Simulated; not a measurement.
N (α-N2), relaxed with r²SCAN (plane waves, PAW): a = b = c = 5.7760 Å, α = β = γ = 90.00°.

- gap (eV): 8.28

The same phase is relaxed and computed with r²SCAN+D4 in the same code. What are the cell and these values now?

a = b = c = 5.5963 Å, α = β = γ = 90.00°.

- gap (eV): 8.13

Gas or liquid at ambient conditions: N, α-N2. Weakly bound layers, chains or molecules computed without a dispersion correction, so cells and soft constants are ill determined: N, α-N2 with r²SCAN. All cells were relaxed under the symmetry of their starts (and spin orders); stability against distortions was not tested throughout.

Potentials: the later of the program's two PAW sets.

The program is a plane-wave DFT code.
